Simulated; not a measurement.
MgTe:
```yaml
crystal:
  lattice:
    - [0.00000, 3.23256, 3.23256]
    - [3.23256, 0.00000, 3.23256]
    - [3.23256, 3.23256, 0.00000]
  atoms:
    - { symbol: Te, position: [0.75000, 0.75000, 0.75000] }
    - { symbol: Mg, position: [0.00000, 0.00000, 0.00000] }
```

Relaxed with r²SCAN. Special points in fractions of this cell's reciprocal vectors: Γ (0.000, 0.000, 0.000); X (0.500, 0.000, 0.500); U (0.625, 0.250, 0.625); K (0.375, 0.375, 0.750); L (0.500, 0.500, 0.500); W (0.500, 0.250, 0.750).

Question: List the band energies nearest the valence-band maximum at these points for r²SCAN (plane waves, PAW).

Answer: In eV from the valence-band maximum; about four levels below and three above (degenerate sets whole), none deeper than 8.9 eV; points with the same levels are listed once.

| k | below | above |
|---|---|---|
| Γ | 0.00 0.00 0.00 | 3.11 6.01 6.01 6.01 |
| X | -3.04 -1.19 -1.19 | 3.23 4.05 10.47 10.47 |
| U | -2.77 -1.96 -0.96 | 3.89 5.74 8.56 |
| L | -3.23 -0.42 -0.42 | 3.83 6.03 6.03 |
| W | -2.65 -1.90 -1.45 | 4.96 6.27 6.83 |

Space group F-43m (zinc blende). The cell was relaxed with r²SCAN under the symmetry of its start. Scalar-relativistic: spin–orbit coupling is off unless named, which matters more the heavier the elements.

Potentials: the later of the program's two PAW sets.
